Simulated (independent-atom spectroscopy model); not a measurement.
## X-ray reflectivity of ZnSe / Bi₂Se₃ / GaP / Si

Simulated: specular X-ray reflectivity by Parratt recursion with Névot-Croce roughness and Henke factors; no beam divergence or background; θ is the grazing angle of incidence, not 2θ. Photon energy 8047.8 eV; layers from the top.

```tsv
layer	density (g/cm³)	thickness (nm)	roughness of its top (nm)
ZnSe	5.12	11.3	0.11
Bi₂Se₃	6.15	49	0.76
GaP	4.01	12.3	0.4
Si	2.33	substrate	0.55
```

(θ (°), log₁₀ R): (0.060, -0.01), (0.070, -0.01), (0.080, -0.01), (0.090, -0.01), (0.100, -0.01), (0.110, -0.01), (0.120, -0.01), (0.130, -0.01), (0.140, -0.01), (0.150, -0.02), (0.160, -0.02), (0.170, -0.02), (0.180, -0.02), (0.190, -0.02), (0.200, -0.02), (0.210, -0.03), (0.220, -0.03), (0.230, -0.03), (0.240, -0.04), (0.250, -0.04), (0.260, -0.05), (0.270, -0.06), (0.280, -0.07), (0.290, -0.09), (0.300, -0.12), (0.310, -0.19), (0.320, -0.34), (0.330, -0.58), (0.340, -0.81), (0.350, -1.08), (0.360, -1.23), (0.370, -1.23), (0.380, -1.41), (0.390, -1.64), (0.400, -1.47), (0.410, -1.37), (0.420, -1.51), (0.430, -1.79), (0.440, -1.69), (0.450, -1.49), (0.460, -1.49), (0.470, -1.68), (0.480, -1.91), (0.490, -1.83), (0.500, -1.68), (0.510, -1.68), (0.520, -1.81), (0.530, -2.00), (0.540, -2.06), (0.550, -2.00), (0.560, -1.98), (0.570, -2.04), (0.580, -2.13), (0.590, -2.21), (0.600, -2.27), (0.610, -2.36), (0.620, -2.43), (0.630, -2.41), (0.640, -2.35), (0.650, -2.37)

The reflectivity stays below one half from 0.32° on. Away from its ends the grid shows 5 minima deeper than 0.02 in log₁₀ R, and log₁₀ R is -2.4 at 0.65°.
